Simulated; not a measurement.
A plane-wave DFT run (scalar-relativistic PAW potentials unless the input names others): input and command.

```yaml
crystal:
  lattice:
    - [-1.9526866399, 1.6490419249, 5.1006756564]
    - [1.9526866399, -1.6490419249, 5.1006756564]
    - [1.9526866399, 1.6490419249, -5.1006756564]
  atoms:
    - { symbol: zr, position: [0.3789996177, 0.3373345059, 0.0416651117] }
    - { symbol: Zr, position: [0.7043306058, 0.6626654941, 0.0416651117] }
    - { symbol: Au, position: [0.041663012, 0.0, 0.041663012] }
    - { symbol: H, position: [0.0416734312, 0.5, 0.5416734312] }
basis:
  ecutwfc: 420
kpoints:
  mp_grid: { grid: [14, 14, 14] }
hamiltonian:
  xc: pbe
scf:
  occupations: { method: gaussian, width: 0.1 }
  max_iter: 60
output:
  forces: true
  eigenvalues: true
  stress: true
```

```bash
dft run input.yaml --threads 2 --pin off --max-ram 5120MiB --backend cpu --events-out ev --progress --plain --runs-dir out
```

**Question.** What is wrong with this input?

**Answer.** The program refuses it, because of an unknown element (crystal.atoms[0].symbol: "Zr" → "zr"). With the sound run's settings it is accepted.

Abridged log:
```
Error: YAML parse error: error: line 7 column 17: `zr` is not an element symbol (H … Og, case-exact)
 --> <input>:7:17
  |
5 |     - [1.9526866399, 1.6490419249, -5.1006756564]
6 |   atoms:
7 |     - { symbol: zr, position: [0.3789996177, 0.3373345059, 0.0416651117] }
  |                 ^ `zr` is not an element symbol (H … Og, case-exact)
8 |     - { symbol: Zr, position: [0.7043306058, 0.6626654941, 0.0416651117] }
9 |     - { symbol: Au, position: [0.041663012, 0.0, 0.041663012] }
  |
```